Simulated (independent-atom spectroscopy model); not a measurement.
## MnZnPO₅: electron backscattering and penetration

Material: MnZnPO₅, density 4.042 g/cm³ (from a DFT-relaxed cell). Monte Carlo simulation with 6000 electron tracks, free-atom Dirac elastic cross sections and the Joy-Luo stopping power; no straggling, secondaries or channelling.

Beam tilt 0° from the normal.

| beam (keV) | backscatter coefficient | mean exit energy / beam energy | depth holding 99 % of tracks (nm) | median deposition depth (nm) | radius holding 90 % of exits (nm) |
| --- | --- | --- | --- | --- | --- |
| 3 | 0.20 | 0.65 | 95 | 33 | 54 |
| 5 | 0.20 | 0.64 | 220 | 75 | 120 |
| 15 | 0.20 | 0.64 | 1300 | 470 | 800 |

Run: 0.77 s of CPU time on 1 thread of Intel(R) Xeon(R) Processor @ 2.60GHz (shared host), peak memory 0.87 GiB.
